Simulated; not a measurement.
WC$_{2}$ in space group P6_3/mmc (No. 194; W on 2c, C on 4f), the unnamed program at the LDA level (PAW), all energies at zero smearing, with the estimated change up to a 700 eV cutoff added, with one set of potentials and settings (totals compare only within such a set). Cell of 6 atoms (2 W, 4 C): -21224.868 eV.

| element | reference phase | E (eV/atom) |
|---|---|---|
| W | Im-3m, 1 atoms in the cell | -10130.6821 |
| C | Fd-3m, 2 atoms in the cell | -242.9979 |

Formation energy per atom, worked out: (-21224.868 − 2×(-10130.6821) − 4×(-242.9979))/6 = 1.415 eV/atom (136 kJ per mol of atoms), at 0 K, without zero-point energy or fitted corrections.

The start of the workflow was typed in or built on a structure type; neither database checked (COD, Materials Project) lists it. Its standing as an ambient phase is unchecked. Symmetry was held in the LDA relaxation. At this level the phase is dynamically unstable (imaginary phonons). No spin polarisation was allowed. Its formation energy is positive at this level, so the cell may be metastable or incomplete. A crystal of weakly bound layers computed without a dispersion correction: the cell and the soft elastic constants depend strongly on that. The references are the lowest solids computed at this level, not always the standard phases. Scalar-relativistic: spin–orbit coupling is off unless named, which matters more the heavier the elements.

Potentials: the earlier of the program's two PAW sets. The files were generated under PBE; for other functionals the program regenerates the frozen cores, and for LDA and PBEsol the local potential too.
